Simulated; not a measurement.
The relaxed structure here is a generated cell of Be: the first start was made by placing the elements on the sites of a structure type, and the end was not matched to a known phase here, so it may be hypothetical. Known forms of Be include space group No. 194.

A relaxed structure of Be. Method: r2SCAN (plane waves to 500 eV, PAW, scalar-relativistic).

```
CELL_PARAMETERS angstrom
      0.00000     2.46496     2.46496
      2.46496     0.00000     2.46496
      2.46496     2.46496     0.00000
ATOMIC_POSITIONS crystal
  Be 0.75000 0.75000 0.75000
  Be 0.50000 0.50000 0.50000
```

Q: Determine the symmetry and give the standard cell with its independent sites.

A: Space group Fd-3m, origin choice 1 (No. 227); a = b = c = 4.930 Å, α = β = γ = 90.00°

| atom | site | symmetry | x | y | z |
|---|---|---|---|---|---|
| Be | 8a | -43m | 0.0000 | 0.0000 | 0.0000 |

This is the diamond type.

Q: Give the shortest distances between elements (the closest pairs, up to four, under 3.6 Å).

A: Be–Be 2.13 Å.

- Volume per atom = 14.98 Å³
- Band gap = zero (metallic)
- Density of states at the Fermi level = about 0.56 states/eV/atom (0.05 eV Fermi–Dirac broadening, 16×16×16 k-mesh)

No spin polarisation in the result.

The run could not lose the symmetry of its start: the end is stationary, and may be a saddle point rather than a minimum.

All atoms sit on sites fixed by symmetry, so only the cell could relax.
